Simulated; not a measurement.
Consider the following.

Starting cell, Sn (beta-Sn type, space group I4_1/amd):

```xyz
2
Lattice="-2.9735 2.9735 1.6061 2.9735 -2.9735 1.6061 2.9735 2.9735 -1.6061" Properties=species:S:1:pos:R:3 pbc="T T T"
Sn     0.0000     2.9735     0.8030
Sn     0.0000     0.0000     0.0000
```

Scan: atom 1 (Sn, nearest neighbour Sn at 3.080 Å; its periodic images, 3.21 Å or more away, move with it) is displaced along Cartesian x, direction (1.000, 0.000, 0.000) in Cartesian axes, by s. The other atoms stay.

All values below come from PBE (plane waves to 420 eV, PAW, scalar-relativistic). k mesh 13×13×13 (Γ-centred), Fermi-Dirac smearing 0.05 eV. Energies are smeared free energies. With partly filled bands, energies and forces of such displacements shift with the k mesh and the smearing. Sn was relaxed with its symmetry unable to fall. The PAW data are the program's earlier set. The zero of ΔE is the undisplaced structure.

The scan covers s from -0.310 to 0.310 Å in 11 points.

**Question.** Is this a single well or a double well?

**Answer.** A single well with its minimum at or next to zero displacement.

**Question.** Is the energy the same for equal positive and negative displacements?

**Answer.** Even: the same for both signs. With its periodic images moving along, the atom's site symmetry in this cell is -4m2.

**Question.** What force acts on the atom along the line at s = -0.310 Å?

**Answer.** 1.23 eV/Å.

**Question.** What is the force constant k = d²E/ds² of this move at s = 0?

**Answer.** 3.19 eV/Å².

(For displaced atoms, the force is minus the slope of the energy, and its curvature is a force constant, which sets phonon frequencies.)
